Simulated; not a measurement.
Total density of states per atom from PBE in a plane-wave PAW code, in 0.25 eV bins, energy from the Fermi level:

(E (eV), states/eV/atom): (-7.85, 1.61); (-7.60, 1.16); (-7.35, 2.01); (-7.10, 4.65); (-6.85, 0.00); (-6.60, 0.00); (-6.35, 0.00); (-6.10, 0.00); (-5.85, 0.00); (-5.60, 0.00); (-5.35, 0.06); (-5.10, 0.81); (-4.85, 0.36); (-4.60, 0.40); (-4.35, 1.92); (-4.10, 0.53); (-3.85, 0.58); (-3.60, 0.14); (-3.35, 0.00); (-3.10, 0.00); (-2.85, 0.00); (-2.60, 0.00); (-2.35, 0.00); (-2.10, 0.00); (-1.85, 0.00); (-1.60, 0.00); (-1.35, 0.00); (-1.10, 0.00); (-0.85, 0.17); (-0.60, 0.20); (-0.35, 0.22); (-0.10, 0.24); (0.15, 0.28); (0.40, 0.27); (0.65, 0.29); (0.90, 0.40); (1.15, 0.38); (1.40, 0.33); (1.65, 0.31); (1.90, 0.48); (2.15, 1.57); (2.40, 1.63); (2.65, 1.87); (2.90, 1.41); (3.15, 1.31); (3.40, 0.74); (3.65, 0.60)

### Question
Pick the material that matches.
(A) Sc2F2N, M2XT2 MXene (fcc sites)-type layer
(B) YGe2N4, MA2Z4 (octahedral core, outer Z over the far inner Z)-type layer
(C) ScAs4Ge2, MA2Z4 (octahedral core, outer Z over the far inner Z)-type layer
(D) Zr2F2N, M2XT2 MXene (fcc sites)-type layer

### Answer
A, Sc2F2N, M2XT2 MXene (fcc sites)-type layer

Space group P-3m1 (M2XT2 MXene (fcc sites)-type). The layer was typed in or built on a layer type; whether it exists free-standing was not checked. The PBE relaxation kept the symmetry of its start; whether a distortion lowers the energy is not shown. The workflow began spin-polarised and lost its moments.

Potentials: the later of the program's two PAW sets.
